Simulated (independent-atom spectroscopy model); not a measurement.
**X-ray reflectivity of Ni / SiC**

Model calculation of the specular X-ray reflectivity by Parratt recursion with Névot-Croce roughness and Henke factors; no beam divergence or background; θ is the grazing angle of incidence, not 2θ. Photon energy 8047.8 eV; layers from the top.

```
layer  density (g/cm³)  thickness (nm)  roughness of its top (nm)
   Ni             8.14            2.59                       0.35
  SiC             3.21       substrate                       0.55
```

```tsv
θ (°)	log₁₀ R
0.1	-0.01
0.15	-0.01
0.2	-0.02
0.25	-0.04
0.3	-0.58
0.35	-0.86
0.4	-1.06
0.45	-1.23
0.5	-1.38
0.55	-1.51
0.6	-1.64
0.65	-1.76
0.7	-1.88
0.75	-2.00
0.8	-2.11
0.85	-2.23
0.9	-2.34
0.95	-2.46
1	-2.58
1.05	-2.70
1.1	-2.83
1.15	-2.96
1.2	-3.09
1.25	-3.22
1.3	-3.36
1.35	-3.50
1.4	-3.65
1.45	-3.79
1.5	-3.94
1.55	-4.08
1.6	-4.21
1.65	-4.32
1.7	-4.41
1.75	-4.48
1.8	-4.52
1.85	-4.55
1.9	-4.57
1.95	-4.59
2	-4.60
2.05	-4.62
2.1	-4.64
2.15	-4.67
2.2	-4.70
2.25	-4.74
2.3	-4.78
2.35	-4.82
2.4	-4.87
2.45	-4.93
2.5	-4.99
2.55	-5.05
```

The reflectivity stays below one half from 0.3° on. Away from its ends the grid shows no minima deeper than 0.02 in log₁₀ R, and log₁₀ R is -5.1 at 2.55°.
